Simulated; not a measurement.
One crystal and one scan (scan of one atom of the cell) at two levels, PBEsol-D3(BJ) (plane waves to 420 eV, PAW, scalar-relativistic) and PBE-D3(BJ) (plane waves to 420 eV, PAW, scalar-relativistic), each from its own relaxed cell and on its own Γ-centred k mesh (12×12×12 for PBEsol-D3(BJ), 9×9×9 for PBE-D3(BJ)), so part of the differences in energy, force and force constant may come from the mesh. The cell shown is that of PBEsol-D3(BJ).

Relaxed As (A7 type, space group R-3m):

```
As
1.0
    1.87270     1.08120     3.25149
   -1.87270     1.08120     3.25149
    0.00000    -2.16240     3.25149
As
2
Cartesian
  0.00000   0.00000   2.27026
  0.00000   0.00000   7.48420
```

In each cell atom 2 (As, nearest neighbour As at 2.517 Å in the cell shown; its periodic images, 3.7 Å or more away, move with it) moves by s·(0.707, 0.707, 0.000) (along Cartesian [110]), the rest being held.

E stands for the smeared free energy. As was relaxed with its symmetry unable to fall. With partly filled bands, energies and forces of such displacements shift with the k mesh and the smearing. Percentages come from the unrounded values. Both scans cover s from -0.250 to 0.250 Å.

Results of PBEsol-D3(BJ):

```
Property                                                                                                                  Result
----------------------------------------------------------------  --------------------------------------------------------------
Lattice constant a (Å)                                                                                                     3.745
Lattice constant c (Å)                                                                                                      9.75
Relaxed volume (Å³/atom)                                                                                                   19.75
Energy at s = 0.250 Å (meV/cell)                                                                                              90
Force along the line at s = -0.250 Å (eV/Å)                                                                                1.151
Force constant k = d²E/ds² at s = 0 (finite differences) (eV/Å²)                                                            3.28
Symmetry of the curve                                                        not even: the negative side lies higher at ±0.250 Å
Shape of the curve                                                a single well with its minimum at or next to zero displacement
```

Question: What does PBE-D3(BJ) give for the same quantities?

Answer: 
```csv
quantity,PBE-D3(BJ),PBEsol-D3(BJ) − PBE-D3(BJ)
Lattice constant a (Å),3.783,-0.038 (-1.0 %)
Lattice constant c (Å),10.11,-0.36 (-3.5 %)
Relaxed volume (Å³/atom),20.89,-1.14 (-5.4 %)
Energy at s = 0.250 Å (meV/cell),104,-14 (-13 %)
Force along the line at s = -0.250 Å (eV/Å),1.210,-0.059 (-4.9 %)
Force constant k = d²E/ds² at s = 0 (finite differences) (eV/Å²),3.81,-0.53 (-14 %)
```

PBEsol-D3(BJ) gives the lower value for: lattice constant a; lattice constant c; relaxed volume; energy at s = 0.250 Å; force along the line at s = -0.250 Å; force constant k = d²E/ds² at s = 0. Both give the same symmetry of the curve: not even: the negative side lies higher at ±0.250 Å.

(A displaced cell: forces are minus the slopes of the energy, force constants its curvatures, and phonons follow from these.)
